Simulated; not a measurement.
An input:

Input:
```yaml
crystal:
  lattice:
    - [2.7380492317, 0.0, 0.0]
    - [-1.3690246158, 2.3712201915, 0.0]
    - [0.0, 0.0, 8.7585230351]
  atoms:
    - { symbol: Tc, position: [0.0, 0.0, 0.0] }
    - { symbol: Tc, position: [0.0, 0.0, 0.5] }
    - { symbol: Tc, position: [0.3333333333, 0.6666666667, 0.25] }
    - { symbol: Tc, position: [0.6666666667, 0.3333333333, 0.75] }
kpoints:
  mp_grid: { grid: [17, 17, 5] }
hamiltonian:
  xc: r2scan
  pseudopotentials: { kind: paw }
scf:
  occupations: { method: gaussian, width: 0.1 }
relax:
  f_tol: 0.01
  max_steps: 60
  cell: { stress_tol: 0.015 }
output: { eigenvalues: true }
```

**Question.** How many symmetry operations and irreducible k-points will the run report?

**Answer.** 24 operations, 99 of 1445 k-points.

**Question.** With a cutoff of 500 eV, how many plane waves at Γ?

**Answer.** 1399.

It took very roughly 70 core-seconds on shared server cores.

Space group P6_3/mmc (dhcp (α-La type)). The workflow started from a Materials Project entry (that database holds measured and hypothetical structures alike). Its sites differ from those of the usual phase in this space group: another stacking or structure type. The r²SCAN relaxation kept the symmetry of its start; its stability against distortions is not shown here. No spin polarisation was allowed.

Potentials: the later of the program's two PAW sets.

The program is a plane-wave DFT code.
